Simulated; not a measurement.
CdCO₃:
```xyz
10
Lattice="2.4992 1.4429 5.5460 -2.4992 1.4429 5.5460 0.0000 -2.8858 5.5460" Properties=species:S:1:pos:R:3 pbc="T T T"
Cd     0.0000     0.0000     0.0000
Cd     0.0000     0.0000     8.3190
C      0.0000     0.0000     4.1595
C      0.0000     0.0000    12.4785
O     -1.2036     1.4429     9.7055
O     -0.6478    -1.7638     9.7055
O      1.8514     0.3209     9.7055
O      1.2036    -1.4429     6.9325
O      0.6478     1.7638     6.9325
O     -1.8514    -0.3209     6.9325
```

Relaxed with PBE.

Which orbitals make up the states near the band edges in plane-wave PAW PBE?

Top 1 eV of the valence band: O 2p 93 %. Bottom 1 eV of the conduction band: Cd 5s 63 %, O 2s 17 %, O 2p 9 %, C 2p 7 %. Projections are on Löwdin-orthogonalised atomic valence shells; empty p or d shells of many metals are not among them.

Tabulate the density of states.

States/eV per cell of 10 atoms, in 0.25 eV bins, energy from the valence-band maximum.

```
E (eV)  total   O 2p  Cd 4d  C 2p
------  -----  -----  -----  ----
-7.85    0.03   0.01   0.02  0.00
-7.60    6.04   2.28   2.89  0.48
-7.35   11.99   4.36   5.84  1.03
-7.10    9.74   3.63   4.39  1.02
-6.85    6.40   2.42   2.83  0.59
-6.60   14.36   3.56   9.10  0.93
-6.35   28.46   2.58  24.85  0.45
-6.10   11.10   2.51   7.27  0.60
-5.85    9.33   3.22   4.30  1.12
-5.60    8.55   3.19   3.58  0.97
-5.35    6.01   2.51   2.07  0.97
-5.10    6.67   2.39   2.69  0.97
-4.85    5.64   2.02   2.24  0.79
-4.60    3.39   1.24   1.31  0.49
-4.35    0.29   0.10   0.13  0.03
-4.10    0.00   0.00   0.00  0.00
-3.85    0.00   0.00   0.00  0.00
-3.60    0.00   0.00   0.00  0.00
-3.35    1.22   0.97   0.05  0.02
-3.10    5.23   4.19   0.27  0.09
-2.85    4.83   3.97   0.25  0.08
-2.60    3.91   3.38   0.18  0.05
-2.35    8.63   7.79   0.36  0.08
-2.10    7.77   7.08   0.34  0.06
-1.85    8.93   8.20   0.40  0.05
-1.60   10.05   9.27   0.43  0.06
-1.35   11.64  10.92   0.45  0.05
-1.10    3.93   3.61   0.22  0.02
-0.85    2.18   2.01   0.09  0.02
-0.60    3.72   3.49   0.13  0.02
-0.35    4.46   4.19   0.20  0.01
-0.10    3.50   3.28   0.18  0.00
0.15     0.00   0.00   0.00  0.00
0.40     0.00   0.00   0.00  0.00
0.65     0.00   0.00   0.00  0.00
0.90     0.00   0.00   0.00  0.00
1.15     0.00   0.00   0.00  0.00
1.40     0.00   0.00   0.00  0.00
1.65     0.00   0.00   0.00  0.00
1.90     0.00   0.00   0.00  0.00
2.15     0.00   0.00   0.00  0.00
2.40     0.00   0.00   0.00  0.00
2.65     0.03   0.00   0.00  0.00
2.90     0.23   0.01   0.00  0.01
3.15     0.39   0.03   0.00  0.02
3.40     0.55   0.06   0.00  0.04
3.65     0.77   0.10   0.00  0.08
3.90     1.13   0.18   0.00  0.16
4.15     2.05   0.42   0.00  0.42
4.40     2.61   0.57   0.00  0.54
4.65     3.51   0.79   0.00  0.69
4.90     3.28   0.74   0.00  0.58
5.15     1.80   0.46   0.00  0.39
5.40     3.76   1.46   0.01  1.82
5.65     3.67   1.35   0.01  1.52
5.90     3.13   1.07   0.01  1.02
6.15     1.78   0.57   0.00  0.50
6.40     1.13   0.35   0.00  0.29
6.65     1.00   0.25   0.00  0.20
6.90     1.13   0.20   0.00  0.15
7.15     1.38   0.17   0.00  0.13
7.40     1.66   0.15   0.00  0.12
```

Space group R-3c. The workflow started from an entry of the Crystallography Open Database (COD). Its standing as an ambient phase is unchecked. The PBE relaxation kept the symmetry of its start; its stability against distortions is not shown here. Spin–orbit coupling is left out wherever it is not named.

Potentials: the later of the program's two PAW sets.
